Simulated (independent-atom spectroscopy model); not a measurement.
X-ray reflectivity of MoS₂ / V / CdTe / InP

Calculated: specular X-ray reflectivity by Parratt recursion with Névot-Croce roughness and Henke factors; no beam divergence or background; θ is the grazing angle of incidence, not 2θ. Photon energy 8047.8 eV; layers from the top.

| layer | density (g/cm³) | thickness (nm) | roughness of its top (nm) |
| --- | --- | --- | --- |
| MoS₂ | 4.99 | 14.9 | 0.76 |
| V | 5.55 | 10 | 0.95 |
| CdTe | 5.09 | 2.14 | 0.53 |
| InP | 4.81 | substrate | 0.61 |

```
θ (°)  log₁₀ R
 0.09    -0.01
 0.13    -0.02
 0.17    -0.03
 0.21    -0.04
 0.25    -0.06
 0.29    -0.11
 0.33    -0.45
 0.37    -1.40
 0.41    -1.21
 0.45    -1.57
 0.49    -1.97
 0.53    -1.99
 0.57    -2.23
 0.61    -2.62
 0.65    -2.52
 0.69    -2.47
 0.73    -2.73
 0.77    -3.18
 0.81    -3.18
 0.85    -3.10
 0.89    -3.30
 0.93    -3.60
 0.97    -3.55
 1.01    -3.50
 1.05    -3.71
 1.09    -4.15
 1.13    -4.18
 1.17    -3.99
 1.21    -4.07
 1.25    -4.40
 1.29    -4.62
 1.33    -4.49
 1.37    -4.52
 1.41    -4.83
 1.45    -5.17
 1.49    -4.97
 1.53    -4.87
 1.57    -5.07
 1.61    -5.55
 1.65    -5.63
 1.69    -5.38
 1.73    -5.44
 1.77    -5.85
 1.81    -6.22
 1.85    -5.86
 1.89    -5.79
 1.93    -6.10
 1.97    -6.91
 2.01    -6.52
 2.05    -6.21
 2.09    -6.36
 2.13    -7.06
 2.17    -7.37
 2.21    -6.71
 2.25    -6.69
 2.29    -7.19
 2.33    -8.98
 2.37    -7.27
 2.41    -7.06
 2.45    -7.35
```

The reflectivity stays below one half from 0.33° on. Away from its ends the grid shows 12 minima deeper than 0.02 in log₁₀ R, and log₁₀ R is -7.4 at 2.45°.
